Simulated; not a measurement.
# ZrBr, settings compared

Run with:

```bash
dft run input.yaml --threads 1 --pin off --max-ram 2560MiB --backend cpu --events-out ev --progress --plain --runs-dir out
```

input.yaml:

```yaml
crystal:
  lattice:
    - [0.0, 2.892874, 2.892874]
    - [2.892874, 0.0, 2.892874]
    - [2.892874, 2.892874, 0.0]
  atoms:
    - { symbol: Zr, position: [0.0, 0.0, 0.0] }
    - { symbol: Br, position: [0.5, 0.5, 0.5] }
  symmetry: { tolerance: 0.0003 }
kpoints:
  mp_grid: { grid: [5, 5, 5], shift: [0, 0, 0] }
magnetization:
  spin_polarized: false
scf:
  occupations: { method: methfessel_paxton, width: 0.0372 }
hamiltonian:
  pseudopotentials: { kind: paw }
  xc: r2scan
basis:
  ecutwfc: 500
output:
  forces: true
  stress: true
  eigenvalues: true
  write_density: true
  write_potential: true
  elf: true
  volumetric_format: npy
```

Origin of the cell: a known structure type with other elements, at an estimated volume, so it need not be a known compound.

Output of this run (shortened):

```
Pseudopotentials: kind: paw
Pseudopotential: Zr, paw, valence charge 12, recommended cutoff 500 eV (meta_gga), Zr.paw
Pseudopotential: Br, paw, valence charge 7, recommended cutoff 500 eV (meta_gga), Br.paw
Functional definition: r2SCAN
  exchange = r2scan_x(k0 = k0, k1 = k1, a1 = a1)
  correlation = r2scan_c
Crystal: 2 atoms, lattice volume = 48.419 Å³
Basis set: ecut = 500 eV, 1243 PW (Γ), exchange–correlation on 120×120×120 points (64 copies of the dense FFT grid, shifted against one another)
Bands: 14, of which v1, the nominal top of the filled ones, is band 10 counted from 1 (9 counted from 0)
Symmetry: 48 space group operations
Space group: Fm-3m (ITA 225), of the structure as read, at distance tolerance 1.1e-3 Å
[… 7 lines left out …]
Initial density: superposition of atomic densities (neutral atoms: chi_scale 0, normalization atom), corrected by the library's trained network
Functional: x = r2scan, c = r2scan; τ floored in thin density (d = 2e-4 eV/Å³)
SCF iter   1: F=—  HF=-6987.571132 eV  Δρ=7.20e-3  dr2=3.50e-2  dr2_τ=7.53e-3
SCF iter   2: F=—  HF=-6987.623384 eV  S|Δr|=    0.00e0  Δρ=4.51e-3  dr2=8.23e-3  dr2_τ=1.93e-3  defer=21
SCF iter   3: F=—  HF=-6987.624584 eV  S|Δr|=    0.00e0  Δρ=2.73e-3  dr2=1.58e-3  dr2_τ=7.00e-5  defer=21
SCF iter   4: F=—  HF=-6987.627738 eV  S|Δr|=    0.00e0  Δρ=1.09e-3  dr2=2.96e-4  dr2_τ=1.35e-5  defer=21
SCF iter   5: F=—  HF=-6987.627965 eV  S|Δr|=    0.00e0  Δρ=7.13e-4  dr2=9.56e-5  dr2_τ=8.66e-6  defer=21
SCF iter   6: F=—  HF=-6987.628158 eV  S|Δr|=    0.00e0  Δρ=2.48e-4  dr2=3.95e-5  dr2_τ=1.91e-6  defer=21
SCF iter   7: F=—  HF=-6987.628156 eV  S|Δr|=    0.00e0  Δρ=4.29e-5  dr2=4.20e-7  dr2_τ=3.44e-8  defer=21
SCF iter   8: F=—  HF=-6987.628156 eV  S|Δr|=    0.00e0  Δρ=2.63e-5  dr2=1.40e-7  dr2_τ=1.20e-8
SCF iter   9: F=-6987.628157 eV  HF=-6987.628157 eV  S|Δr|=    0.00e0  Δρ=2.97e-6  dr2=2.23e-9  dr2_τ=6.48e-11
SCF 1 converged in 9 iterations: F = -6987.628157 eV  dr2 = 2.23e-9
SCF converged after 9 iterations
Stability not checked: this state was not tested for a lower state beside it, because cold or Methfessel-Paxton smearing, or corrected tetrahedra, fill the levels in a way that the test cannot read (fill_not_monotonic; […]
Free energy (F): -6987.628157 eV
Harris-Foulkes:  -6987.628157 eV  (|F-HF|=9.93e-10)
Internal energy: -6987.627422 eV  (E = F + TS)
E sigma→0 (E₀):  -6987.627973 eV
Entropy (-TS):   -0.000735 eV (-0.367 meV/atom)
Fermi energy:    12.110100 eV
--- Per-component energies (eV) ---
  E_band       = -136.323646
  E_kinetic    = 465.394183
  E_local      = -901.561037  (includes V_loc(G=0)·N_el)
  E_nonlocal   = 151.708821
  E_hartree    = 272.784922
  E_xc         = -404.531120
  E_vxc        = -322.509846  (∫ρ·V_xc dr)
  E_paw        = -5242.131924  (= ΣΔE_a)
  E_vpaw       = -92.649930  (= ΣTr[D̂ρ^β])
  E_aug_tail   = 0.000011  (compensation charges beyond the density's cutoff)
  E_vtau       = 17.724648  (kinetic-family band-sum trace: ∫τ·v_τ [+ j·A + Jᵃ·Aᵃ] dr)
  E_ewald      = -1328.968342
  E_core_change = -0.322935  (= ΣΔE_core)
  E_smearing   = -0.000735  (= −TS)
  Σ components = -6987.628157   (vs F -6987.628157, Δ=0.00e0)
--- Forces (eV/Å), atoms counted from 1 ---
  atom   1  Zr    -0.000000    -0.000000     0.000000
  atom   2  Br     0.000000    -0.000000    -0.000000
  max |Σ_I F_I| component: 0.0 eV/Å
--- Stress (GPa, compression-positive) ---
       -7.313034       0.000000       0.000000
        0.000000      -7.313034      -0.000000
        0.000000      -0.000000      -7.313034
  P = ⅓ Tr σ = -7.3130 GPa (-73.130 kbar)
```

The same input was run again with these changes:

1. `scf.eigensolver.kind` default → davidson; `basis.precision` default → f64
2. `basis.ecutwfc` 500 → "500 eV"; `basis.ecutrho_ratio` default → 8
3. `accuracy` default → high
4. `crystal.lattice` scaled; `scf.max_iter` default → 80

```json
{"run": "base", "end": "converged", "SCF iterations": "9", "P (GPa)": "-7.31", "max force component (eV/Å)": "0.000", "gap on mesh (eV)": "–", "moment (μB)": "–", "ΔE(σ→0) (meV/atom)": "0"}
{"run": "1", "end": "converged", "SCF iterations": "8", "P (GPa)": "-7.31", "max force component (eV/Å)": "0.000", "gap on mesh (eV)": "–", "moment (μB)": "–", "ΔE(σ→0) (meV/atom)": "0.00"}
{"run": "2", "end": "converged", "SCF iterations": "9", "P (GPa)": "-7.31", "max force component (eV/Å)": "0.000", "gap on mesh (eV)": "–", "moment (μB)": "–", "ΔE(σ→0) (meV/atom)": "0.00"}
{"run": "3", "end": "converged", "SCF iterations": "11", "P (GPa)": "-7.31", "max force component (eV/Å)": "0.000", "gap on mesh (eV)": "–", "moment (μB)": "–", "ΔE(σ→0) (meV/atom)": "0.00"}
{"run": "4", "end": "converged", "SCF iterations": "14", "P (GPa)": "6720.10", "max force component (eV/Å)": "0.000", "gap on mesh (eV)": "–", "moment (μB)": "–", "ΔE(σ→0) (meV/atom)": "–"}
```

Energies are compared only where functional, datasets, charge and starting cell are the same.

Not properties of the system: run 4 (a lattice far too small).

Caveats of the base run: no moments, though an odd count or open d shells may carry them; the k mesh is coarse if the cell is a metal.

The base run ran for 3.3 s on 1 thread of Arm Neoverse V1, on a shared host, peak memory 0.39 GiB, from the program's own first density.
